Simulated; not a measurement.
# Hypothetical HfO2 (CdI2 type), map of one atom of the cell

Relaxed hypothetical HfO2 (CdI2 type):

```xyz
3
Lattice="3.2266 0.0000 0.0000 -1.6133 2.7943 0.0000 0.0000 0.0000 4.5562" Properties=species:S:1:pos:R:3 pbc="T T T"
Hf     0.0000     0.0000     0.0000
O      0.0000     1.8629     0.9606
O      1.6133     0.9314     3.5956
```

Two-dimensional scan of atom 1 (Hf, nearest neighbour O at 2.096 Å; its periodic images, 3.2 Å or more away, move with it): u runs along (0.707, 0.707, 0.000), v along (0.000, 0.000, 1.000) (Cartesian). Cell and other atoms are fixed.

Level of theory: r2SCAN+rVV10 (plane waves to 500 eV, PAW, scalar-relativistic). k mesh 9×9×6 (Γ-centred), Fermi-Dirac smearing 0.05 eV. Energies are smeared free energies. Points where atoms come too close for the PAW data are left out (x in tables, blank in figures). Fu and Fv are the components of the force on the atom. HfO2 is run without spin polarisation. HfO2 was placed on the CdI2 prototype; in this space group it isn't among the measured cells at hand, so it is a hypothetical phase, unless it forms under other conditions; the stable phase at ambient conditions is monoclinic (space group No. 14), and the cubic one (No. 225) is a high-temperature phase. HfO2 was relaxed with its symmetry unable to fall. Spin-orbit coupling is left out, though Hf is heavy. ΔE is measured from the undisplaced structure. Axes are in Å.

ΔE (meV/cell), with u across and v down:

| v \ u | -0.310 | -0.207 | -0.103 | 0.000 | 0.103 | 0.207 | 0.310 |
|---|---|---|---|---|---|---|---|
| -0.310 | x | 1134 | 924 | 851 | 937 | x | x |
| -0.207 | 925 | 616 | 446 | 390 | 455 | 691 | x |
| -0.103 | 591 | 296 | 146 | 99 | 150 | 334 | x |
| 0.000 | 521 | 199 | 44 | 0 | 44 | 199 | 521 |
| 0.103 | x | 334 | 150 | 99 | 146 | 296 | 591 |
| 0.207 | x | 691 | 455 | 390 | 446 | 616 | 925 |
| 0.310 | x | x | 937 | 851 | 924 | 1134 | x |

Fu (eV/Å), with u across and v down:

```
v \ u   -0.310  -0.207  -0.103  0.000  0.103  0.207  0.310
------  ------  ------  ------  -----  -----  -----  -----
-0.310       x    2.72    1.37   0.00  -1.76      x      x
-0.207    3.81    2.25    1.07   0.00  -1.34  -3.37      x
-0.103    3.76    2.06    0.91   0.00  -1.04  -2.63      x
0.000     4.19    2.19    0.90   0.00  -0.90  -2.19  -4.19
0.103        x    2.63    1.04   0.00  -0.91  -2.06  -3.76
0.207        x    3.37    1.34   0.00  -1.07  -2.25  -3.81
0.310        x       x    1.76   0.00  -1.37  -2.72      x
```

Derived quantities:

| Quantity | Result |
|---|---|
| Principal force constants in the plane (five-point differences of the forces) | 8.0 and 18.7 eV/Å² |
| Softest direction at the centre | along u |
| Centre of the map | a minimum |
| Lowest place on the grid | u = 0.000 Å, v = 0.000 Å (0 meV/cell) |

(For displaced atoms, the force is minus the slope of the energy, and its curvature is a force constant, which sets phonon frequencies.)
